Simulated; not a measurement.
Clean, relaxed (110) surface of GaAs, space group F-43m (No. 216), its top face closed with H, its bottom face closed with H (top face towards +c; held atoms: 1, 2, 3, 4, 5, 6, 7, 8):

```
CELL_PARAMETERS angstrom
8.02671 0.00000 0.00000
0.00000 5.67574 0.00000
0.00000 0.00000 24.55117
ATOMIC_POSITIONS crystal
Ga 0.25000 0.50000 0.37740
Ga 0.75000 0.50000 0.37740
As 0.50000 0.25000 0.37740
As 0.00000 0.25000 0.37740
Ga 0.50000 0.00000 0.45913
Ga 0.00000 0.00000 0.45913
As 0.75000 0.75000 0.45913
As 0.25000 0.75000 0.45913
Ga 0.75000 0.49869 0.53983
Ga 0.25000 0.49869 0.53983
As 0.00000 0.24862 0.54082
As 0.50000 0.24862 0.54082
Ga 0.00000 0.01653 0.62597
Ga 0.50000 0.01653 0.62597
As 0.25000 0.76574 0.61870
As 0.75000 0.76574 0.61870
H 0.25000 0.66178 0.32531
H 0.75000 0.66178 0.32531
H 0.50000 0.09085 0.32777
H 0.00000 0.09085 0.32777
H 0.00000 0.17739 0.67778
H 0.50000 0.17739 0.67778
H 0.25000 0.60925 0.66905
H 0.75000 0.60925 0.66905
```

All numbers below come from DFT PBE+D3(BJ), scalar-relativistic, plane waves, PAW. Cutoff 420 eV; k points 2×3×1 on the computed 30-atom cell (Γ-centred); Gaussian smearing, width 0.05 eV; no spin polarisation. The cell repeats along c with a dipole correction in the vacuum.

CH3SH is put on the top face, one molecule per 45.6 Å², and relaxed from 2 starts; the cell is lengthened along c to keep the vacuum. E_ads is per molecule, from the clean relaxed slab and the free relaxed molecule; negative means bound; no zero-point or thermal terms, forces under 0.04 eV/Å, and the free molecule is spin-polarised where open-shell. Heights count from the highest slab atom. Δp counts per cell along +c.

| start | E_ads (eV) | molecule | lowest atom's height (Å) | shortest contact | Δp (e·Å) |
| --- | --- | --- | --- | --- | --- |
| upright, lowest atom H over a hollow H-H-H site | -0.33 | whole | 1.49 | H–H 2.40 Å | +0.142 |
| flat, lowest atom H over a top H site | -0.30 | whole | 1.49 | H–H 2.49 Å | -0.024 |

Each end is the local minimum that its start leads to.

Wall times, where recorded: PBE+D3(BJ) cell relaxation (2 atoms), 5.2 s on 4 threads; PBE+D3(BJ) single point (3 runs, 6 to 30 atoms), 8.7 to 61 s each on 4 threads; PBE+D3(BJ) relaxation (3 runs, 24 to 30 atoms), 50 s to 43 min each on 4 to 8 threads. They ran on various AMD EPYC and Intel Xeon processors. Launch command of the longest: `dft run input.yaml --threads 4 --pin off --max-ram 10240MiB --backend cpu --events-out ev --progress --plain --runs-dir out`. This isn't a like-for-like benchmark. The hosts were shared, so the times are rough. The program was a development build.
